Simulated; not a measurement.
## FrCl (rocksalt structure)

The computed numbers are results of PBE, scalar-relativistic (no spin polarisation) in a plane-wave PAW code at 600 eV, 6×6×6 k-mesh, Gaussian smearing of 0.05 eV; PAW files: the program's generated set soft_2.

```yaml
crystal:
  lattice:
    - [0.00000, 3.61427, 3.61427]
    - [3.61427, 0.00000, 3.61427]
    - [3.61427, 3.61427, 0.00000]
  atoms:
    - { symbol: Fr, position: [0.50000, 0.50000, 0.50000] }
    - { symbol: Cl, position: [0.00000, 0.00000, 0.00000] }
```

The structure was built from a prototype; whether the compound forms in it isn't claimed.

Q: Which orbitals make up the states within about 0.6 eV of each band edge?

A: Valence edge: Cl 3p 95 %. Conduction edge: Fr 7s 85 %, Cl 3s 11 %. Shares are among the projected shells; the gap is 4.22 eV.

Density of states (tetrahedra, averaged over 0.5 eV; states/eV per cell of 2 atoms; energy in eV from the Fermi level; projections on Löwdin-orthogonalised atomic orbitals, summed over sites):

```
    E  total  Fr 6p  Cl 3p  Fr 7s  Cl 3s
-7.60    0.1    0.1    0.0    0.0    0.0
-7.10   11.9   11.5    0.3    0.1    0.0
-6.60    0.0    0.0    0.0    0.0    0.0
-6.10    0.0    0.0    0.0    0.0    0.0
-5.60    0.0    0.0    0.0    0.0    0.0
-5.10    0.0    0.0    0.0    0.0    0.0
-4.60    0.0    0.0    0.0    0.0    0.0
-4.10    0.0    0.0    0.0    0.0    0.0
-3.60    0.0    0.0    0.0    0.0    0.0
-3.10    0.0    0.0    0.0    0.0    0.0
-2.60    7.0    0.1    6.5    0.2    0.0
-2.10    5.0    0.2    4.8    0.0    0.0
-1.60    0.0    0.0    0.0    0.0    0.0
-1.10    0.0    0.0    0.0    0.0    0.0
-0.60    0.0    0.0    0.0    0.0    0.0
-0.10    0.0    0.0    0.0    0.0    0.0
 0.40    0.0    0.0    0.0    0.0    0.0
 0.90    0.0    0.0    0.0    0.0    0.0
 1.40    0.0    0.0    0.0    0.0    0.0
 1.90    0.0    0.0    0.0    0.0    0.0
 2.40    0.1    0.0    0.0    0.1    0.0
 2.90    0.2    0.0    0.0    0.2    0.0
 3.40    0.6    0.0    0.0    0.3    0.0
 3.90    1.5    0.0    0.0    0.5    0.0
 4.40    3.2    0.0    0.1    1.1    0.0
 4.90    2.2    0.0    0.0    0.6    0.0
 5.40    1.0    0.0    0.0    0.1    0.0
 5.90    2.6    0.0    0.0    0.1    0.0
```

Formal charges Fr⁺, Cl⁻ balance and leave closed shells on every ion, so a band insulator is expected, and the gap is 4.22 eV.

Crossing the gap moves an electron from the anion's filled p shell to the metal's empty orbitals, as in ionic insulators.

Semilocal functionals underestimate band gaps, commonly by a third or more. Spin–orbit coupling, which matters for such heavy elements, is left out.

Cost: the PBE single point behind this (2 atoms in its input) took 9.6 s on 2 threads of Arm Neoverse V2, with a peak memory of 0.59 GiB. The command was `dft run input.yaml --threads 2 --pin off --max-ram 3072MiB --backend cpu --events-out ev --progress --plain --runs-dir out`. The host was shared, so the time is rough. The program was a development build.
